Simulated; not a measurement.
Here is the system:

LiTl:
```
LiTl
1.0
    3.49951     0.00000     0.00000
    0.00000     3.49951     0.00000
    0.00000     0.00000     3.49951
Tl Li
1 1
Direct
  0.50000   0.50000   0.50000
  0.00000   0.00000   0.00000
```

This is the PBE-relaxed structure.

Question: All from DFT-PBE with PAW potentials, unless another level is named. Give the formation energy from the elements (no fitted shifts).

Answer: -0.22 eV/atom.

Question: Next, the density of states at the Fermi level?

Answer: 0.37 states/eV per atom (mean over ±0.08 eV).

Space group Pm-3m (CsCl type). The workflow started from an entry of the Crystallography Open Database (COD). Whether it is the stable phase at ambient conditions was not checked. Symmetry was held in the PBE relaxation; whether a distortion lowers the energy is not shown. The references are the lowest solids computed at this level, not always the standard phases. Scalar-relativistic: spin–orbit coupling is off unless named, which matters more the heavier the elements.

Potentials: the later of the program's two PAW sets.
